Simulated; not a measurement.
Formation energies at 0 K from the unnamed program at the PBE level (PAW), against the elements in the same set-up, with no fitted corrections:

```
phase              ΔH_f (eV/atom)
-----------------  --------------
AgPt3, Cu3Au type           0.028
Ag3Pt, Cu3Au type           0.006
```

### Question
Is AgPt, P-6m2 (Ag on 1b, Pt on 1e) stable against these phases and the elements? Estimate its formation energy too.

### Answer
Its ΔH_f is -0.043 eV/atom. The lowest competing mixture is 0.50 Pt + 0.50 Ag (fractions of atoms) at 0.000 eV/atom, so it lies 43 meV/atom below it and is stable within this set. The full set behind this holds at least three quarters of the ordered compounds of these elements in the selection from the Crystallography Open Database that was checked; others could change the result.

Standing as an ambient phase not checked: AgPt, P-6m2 (Ag on 1b, Pt on 1e); AgPt3, Cu3Au type; Ag3Pt, Cu3Au type. Perhaps ordered models of mixed-site phases: AgPt, P-6m2 (Ag on 1b, Pt on 1e). All cells were relaxed under the symmetry of their starts (and spin orders); stability against distortions was not tested throughout. Rows with no word on spin ran without spin polarisation. Spin–orbit coupling is left out wherever it is not named.

Potentials: the later of the program's two PAW sets.

Formation energies count from the lowest solids of the elements computed at the same level, not from gases.
